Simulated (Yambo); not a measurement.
Yambo run on CsICl2 (space group R-3m, No. 166). The wavefunctions are PBEsol (pw.x of Quantum ESPRESSO, ONCV potentials, with spin-orbit coupling) ones on a 2×2×2 mesh (30 occupied bands); a = b = c = 5.4485 Å, α = β = γ = 69.50°.

Yambo input:

```
rim_cut
gw0
dyson
el_el_corr
HF_and_locXC
cohsex
em1s
RandQpts= 1000000
RandGvec= 1 Ry
EXXRLvcs= 70 Ry
VXCRLvcs= 280 Ry
Chimod= "HARTREE"
% BndsRnXs
 1 | 398 |
%
NGsBlkXs= 7 Ry
% LongDrXs
 1.0 | 1.0 | 1.0 |
%
ExtendOut
% QPkrange
 2 | 2 | 31 | 31 |
 4 | 4 | 30 | 31 |
%
```

k points by index: 2 = L, 4 = Z.

The o-*.qp file then holds:

```
#    K-point    Band    Eo [eV]    E [eV]    E-Eo [eV]    Vxc [eV]    Vnlxc [eV]    Sc|Eo [eV]    Re(Z)    Im(Z)
#
    2    31    2.248165    1.958221    -0.289943    -12.37549    -8.554838    -4.110594    1.000000    0.000000
    4    30    0.000000    -3.334863    -3.334863    -12.26831    -15.60155    -0.001623    1.000000    0.000000
    4    31    2.279829    2.025366    -0.254463    -12.64246    -8.750422    -4.146505    1.000000    0.000000
```
(The two width columns are left out.) Convergence of these settings isn't established.

Geometry relaxed with PBEsol.
